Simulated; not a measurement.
## A decomposition energy, worked out: GaAs5

Computed with DFT PBE, scalar-relativistic, plane waves, PAW. Settings: cutoff 420 eV, Γ-centred meshes spaced at most about 0.3 Å⁻¹, and about 0.25 Å⁻¹ or finer for metals (2π included), Gaussian smearing. No spin polarisation.

Energies over the elements count from the elements' standard structures at the same level, with no fitted energy shifts.

All energies are static (0 K, no zero-point motion). The reference form of As is held partly by dispersion forces, which this level lacks.

A trial structure of GaAs5 (reached from: LuCu5 type (F-43m); relaxed: space group F-43m (No. 216), a = 7.921 Å) has a formation energy of 0.469 eV/atom. At its composition the lowest mixture among the elements and 2 reference phases computed alike (others may be missing) consists of these:

```json
{"phase": "As (solid)", "source": "element", "ΔE_f (eV/atom)": "-0.001"}
{"phase": "GaAs (F-43m)", "source": "COD", "ΔE_f (eV/atom)": "-0.352"}
```

The lowest database cell of As (-0.001) lies slightly below the reference, hence the non-zero entry.

**Question.** Write the balanced decomposition and find its energy per atom, per formula unit and per mole of formula units.

**Answer.** Balancing Ga and As gives GaAs5 → 4 As + GaAs. The left side holds 6 atoms, and the products take 4/6 (As) and 2/6 (GaAs) of them. The mixture therefore lies at 4/6 × (-0.001) + 2/6 × (-0.352) = -0.118 eV/atom. The reaction energy is -0.118 − (0.469) = -0.587 eV/atom. Times 6 atoms that is -3.522 eV per GaAs5, and times 96.485 it is -340 kJ per mole of GaAs5. Decomposition is downhill, so the trial structure is unstable against this mixture.
